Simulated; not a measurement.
Ir (diamond, Fd-3m), a = 5.506 Å, b = 5.506 Å, c = 5.506 Å, α = 90.00°, β = 90.00°, γ = 90.00°; the cell used has 2 atoms.

Relaxed with PBEsol.

Question: Decompose the optical modes at the zone centre into irreducible representations, and say which are infrared and Raman allowed.

Answer: Point group m-3m: Γ_opt = T2g. Infrared: none. Raman: T2g.

Question: Assign frequencies (DFPT, DFT-PBEsol with PAW potentials).

Answer: T2g 216 cm⁻¹.

The start of the workflow was typed in or built on a structure type; neither database checked (COD, Materials Project) lists it. It is not the phase usual at ambient conditions (space group No. 225). The cell was relaxed with PBEsol under the symmetry of its start; of distortions, only those at the zone centre were tested. The run is not spin-polarised. As this level gives no gap, phonon frequencies hold no LO–TO term and depend on the k-mesh and smearing (Fermi–Dirac, 0.1 eV here). Scalar-relativistic: spin–orbit coupling is off unless named, which matters more the heavier the elements.

Potentials: the earlier of the program's two PAW sets. The files were generated under PBE; for other functionals the program regenerates the frozen cores, and for LDA and PBEsol the local potential too.
